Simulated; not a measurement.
MgTe in space group P6_3mc (No. 186; Mg on 2a, Mg on 2b, Te on 2a, Te on 2b) at seven volumes, LDA (plane waves, PAW), shape and atoms relaxed at each. One row is withheld.

| V (Å³/atom) | P (GPa) | gap on the k-mesh (eV) |
|---|---|---|
| 29.386 | 4.44 | 2.84 |
| 30.355 | 2.72 | 2.69 |
| 31.324 | 1.26 | 2.54 |
| 32.293 | 0.00 | 2.40 |
| 33.261 | -1.08 | 2.27 |
| 34.230 | ? | ? |
| 35.199 | -2.79 | 2.02 |

Question: Fit the shown pressures and predict the withheld one.

Answer: Third-order Birch–Murnaghan: P = (3/2)B₀(x^(7/2) − x^(5/2))[1 + (3/4)(B′ − 4)(x − 1)] with x = (V₀/V)^(2/3). Least squares on the six rows gives V₀ = 32.292 Å³/atom, B₀ = 38.71 GPa, B′ = 4.14. At V = 34.230, x = 0.9619 and P = -2.00 GPa. The run itself gave -2.00 GPa.

Question: Do the same for the gap.

Answer: A parabola in y = ln(V/V₀) gives E_g = 2.40 + (-4.5)y + (1)y² eV; at y = 0.0583 that is 2.14 eV. The run gave 2.14 eV.

A made-up cell: these elements were put on the sites of a structure type; the Crystallography Open Database files this formula in space group No. 186, but the cells were not matched. Whether it is the stable phase at ambient conditions was not checked. Symmetry was held in the LDA relaxation; its stability against distortions is not shown here. Spin–orbit coupling is left out wherever it is not named.

Potentials: the later of the program's two PAW sets.
